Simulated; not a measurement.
**Na₂CO₃, first-principles data**

Na2CO3:
```xyz
12
Lattice="5.2755 0.0000 0.0000 -2.6378 4.5688 0.0000 0.0000 0.0000 6.3536" Properties=species:S:1:pos:R:3 pbc="T T T"
Na     0.0000     3.0458     1.5884
Na     2.6378     1.5229     4.7652
Na     0.0000     0.0000     3.1768
Na     0.0000     0.0000     0.0000
C      2.6378     1.5229     1.5884
C      0.0000     3.0458     4.7652
O      2.6378     2.8194     1.5884
O      0.0000     1.7494     4.7652
O     -1.1228     3.6941     4.7652
O      3.7605     0.8747     1.5884
O      1.5150     0.8747     1.5884
O      1.1228     3.6941     4.7652
```

Space group P6_3/mmc (No. 194); conventional cell a = 5.276 Å, b = 5.276 Å, c = 6.354 Å, α = 90.00°, β = 90.00°, γ = 120.00°.

Method: plane-wave PAW PBE. Structure relaxed to zero pressure with the same functional. Other levels are named where they apply.

Cell and energy:

```json
{
  "volume_per_atom": "12.76 Å³",
  "density": "2.30 g/cm³",
  "Formation energy from the elements (no fitted shifts)": "-1.70 eV/atom"
}
```

Electronic structure:

```json
{
  "band_gap": "3.19 eV (direct)",
  "valence_band_maximum": "at Γ",
  "conduction_band_minimum": "at Γ",
  "electron_effective_mass": "0.61 mₑ (isotropic)",
  "hole_effective_mass": "1.5, 1.5, 16 mₑ (principal values)"
}
```

Mechanics:

```json
{
 "Bulk modulus (Birch–Murnaghan fit)": "38.3 GPa",
 "Pressure derivative B′": "5.0"
}
```

The workflow started from a Materials Project entry (that database holds measured and hypothetical structures alike); the Crystallography Open Database copy checked does not list it. COD files the formula under space group No. 12. Whether it is the stable phase at ambient conditions was not checked. The cell was relaxed with PBE under the symmetry of its start; its stability against distortions is not shown here. The references are the lowest solids computed at this level, not always the standard phases (solids in place of the gases).

Potentials: the later of the program's two PAW sets.
